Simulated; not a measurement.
An input:

Input:
```yaml
crystal:
  lattice:
    - [2.7220716973, 0.0, 0.0]
    - [-1.3610358486, 2.3573832408, 0.0]
    - [0.0, 0.0, 4.2911029386]
  atoms:
    - { symbol: Ru, position: [0.3333333333, 0.6666666667, 0.75] }
    - { symbol: Ru, position: [0.6666666667, 0.3333333333, 0.25] }
kpoints:
  mp_grid: { grid: [17, 17, 10] }
basis: { xc_grid: 2 }
hamiltonian:
  xc: pbe
  pseudopotentials: { paw: { folder: ./paw }, kind: paw }
scf:
  occupations: { method: gaussian, width: 0.1 }
relax:
  f_tol: 0.01
  max_steps: 60
  cell: { stress_tol: 0.015 }
output: { eigenvalues: true }
```

Q: How many symmetry operations and irreducible k-points will the run report?

A: 24 operations, 198 of 2890 k-points.

Q: With a cutoff of 420 eV, how many plane waves at Γ?

A: 537.

It took roughly 22 core-seconds on shared server cores.

Space group P6_3/mmc (hcp (Mg type)). The PBE relaxation kept the symmetry of its start. The run is not spin-polarised.

Potentials: the earlier of the program's two PAW sets.

The program is a plane-wave DFT code.
